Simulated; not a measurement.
NbSnSe in space group P4/nmm (No. 129; Nb on 2c, Sn on 2a, Se on 2c) at seven volumes, PBEsol in a plane-wave PAW code, shape and atoms relaxed at each. One row is withheld.

| V (Å³/atom) | P (GPa) |
|---|---|
| 18.139 | 13.85 |
| 18.737 | 8.43 |
| 19.335 | 3.85 |
| 19.933 | 0.00 |
| 20.530 | -3.24 |
| 21.128 | -5.97 |
| 21.726 | ? |

Q: Fit the shown pressures and predict the withheld one.

A: Third-order Birch–Murnaghan: P = (3/2)B₀(x^(7/2) − x^(5/2))[1 + (3/4)(B′ − 4)(x − 1)] with x = (V₀/V)^(2/3). Least squares on the six rows gives V₀ = 19.934 Å³/atom, B₀ = 117.6 GPa, B′ = 4.69. At V = 21.726, x = 0.9442 and P = -8.28 GPa. The run itself gave -8.26 GPa.

The start of the workflow was typed in or built on a structure type; neither database checked (COD, Materials Project) lists it. Its standing as an ambient phase is unchecked. The cell was relaxed with PBEsol under the symmetry of its start; its stability against distortions is not shown here. The workflow began spin-polarised and lost its moments. The volume moved by -19 % from the start of the relaxation. Scalar-relativistic: spin–orbit coupling is off unless named, which matters more the heavier the elements.

Potentials: the earlier of the program's two PAW sets. The files were generated under PBE; for other functionals the program regenerates the frozen cores, and for LDA and PBEsol the local potential too.
